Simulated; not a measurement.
WS:
Space group P-6m2 (No. 187); a = b = 3.0787 Å, c = 3.4247 Å, α = β = 90.00°, γ = 120.00°

```
atom  site  symmetry       x       y       z
----  ----  --------  ------  ------  ------
W       1a      -6m2  0.0000  0.0000  0.0000
S       1d      -6m2  0.3333  0.6667  0.5000
```

Relaxed with PBEsol.

Question: Decompose the optical modes at the zone centre into irreducible representations, and say which are infrared and Raman allowed.

Answer: Point group -6m2: Γ_opt = A2'' + E'. Infrared: A2'', E'. Raman: E'.

Question: Assign frequencies (DFPT, PBEsol in a plane-wave PAW code).

Answer: E' 290, A2'' 317 cm⁻¹.

The start of the workflow was typed in or built on a structure type; neither database checked (COD, Materials Project) lists it. Its standing as an ambient phase is unchecked. The cell was relaxed with PBEsol under the symmetry of its start; of distortions, only those at the zone centre were tested. The workflow began spin-polarised and lost its moments. As this level gives no gap, phonon frequencies hold no LO–TO term and depend on the k-mesh and smearing (Fermi–Dirac, 0.1 eV here). Spin–orbit coupling is left out wherever it is not named.

Potentials: the earlier of the program's two PAW sets. The files were generated under PBE; for other functionals the program regenerates the frozen cores, and for LDA and PBEsol the local potential too.
